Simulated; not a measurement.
### Question
Monolayer Nb₂H₂NO₂ (M2XT2 MXene (fcc sites)-type, P-3m1 in the vacuum cell, 7 atoms) is relaxed with the unnamed program at the r²SCAN+D4 level (PAW). What in-plane lattice and thickness result?

### Answer
a = 2.931 Å; 7.60 Å between the outermost nuclei.

Electronic character: metallic. Work function: 2.13 eV. Gap with spin–orbit coupling: none. Bader charges: H +0.51, O -1.30, Nb +1.65, N -1.72 e.

The layer was typed in or built on a layer type; whether it exists free-standing was not checked. The r²SCAN+D4 relaxation kept the symmetry of its start; its stability against distortions is not shown here. The workflow began spin-polarised and lost its moments. Scalar-relativistic: spin–orbit coupling is off unless named, which matters more the heavier the elements.

Potentials: the later of the program's two PAW sets.
